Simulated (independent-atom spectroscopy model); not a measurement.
**Ion backscattering of Mg₃Ti₂O₇**

Material: Mg₃Ti₂O₇, density 3.739 g/cm³ (from a DFT-relaxed cell). Calculated for a thin film: kinematic factor at the mean atomic weight, Rutherford cross section in the laboratory frame with L'Ecuyer screening, area = atoms × cross section. Energy loss, isotope splitting and nuclear resonances are left out, resolution is ideal, and atoms about as light as the ion give no peak.

Conditions: 0.3 MeV ¹H ions, scattering angle 170°.

| energy (keV) | assignment | relative intensity | kinematic factor | cross section (b/sr) |
| --- | --- | --- | --- | --- |
| 233.6 | O | 46.3 | 0.7786 | 0.926 |
| 254.5 | Mg | 44.8 | 0.8482 | 2.09 |
| 276.0 | Ti | 100.0 | 0.9198 | 7.00 |

Problem. How do the shares of the listed intensity compare with the atomic fractions?

Solution. Ti: 52.3 % of the intensity, 16.7 % of the atoms; O: 24.2 % of the intensity, 58.3 % of the atoms; Mg: 23.4 % of the intensity, 25.0 % of the atoms. The Rutherford cross section grows roughly as Z².
